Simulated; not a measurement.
A decomposition energy, worked out: Zn3SO2

Theory: DFT PBE, scalar-relativistic, plane waves, PAW. All cells share a 420 eV cutoff and Γ-centred k meshes spaced at most about 0.3 Å⁻¹ (about 0.25 or finer for metals, 2π included). No spin polarisation.

Energies over the elements count from the elements' standard structures at the same level (O₂ as a molecule), with no fitted energy shifts.

These are static total energies at zero pressure. The reference form of S is held partly by dispersion forces, which this level lacks.

A trial structure of Zn3SO2 (reached from: S and O ordered on rock salt sites; relaxed: space group P-3m1 (No. 164), a = 3.262 Å, c = 7.933 Å) has a formation energy of -0.886 eV/atom. At its composition the lowest mixture among the elements and 12 reference phases computed alike (others may be missing) consists of these:

| phase | source | ΔE_f (eV/atom) |
| --- | --- | --- |
| ZnO (P6_3mc) | Materials Project | -1.424 |
| ZnS (F-43m) | COD | -0.822 |

**Question.** Write the balanced decomposition and find its energy per atom, per formula unit and per mole of formula units.

**Answer.** Balancing Zn, S and O gives Zn3SO2 → 2 ZnO + ZnS. The left side holds 6 atoms, and the products take 4/6 (ZnO) and 2/6 (ZnS) of them. The mixture therefore lies at 4/6 × (-1.424) + 2/6 × (-0.822) = -1.223 eV/atom. The reaction energy is -1.223 − (-0.886) = -0.337 eV/atom. Times 6 atoms that is -2.022 eV per Zn3SO2, and times 96.485 it is -195 kJ per mole of Zn3SO2. Decomposition is downhill, so the trial structure is unstable against this mixture.
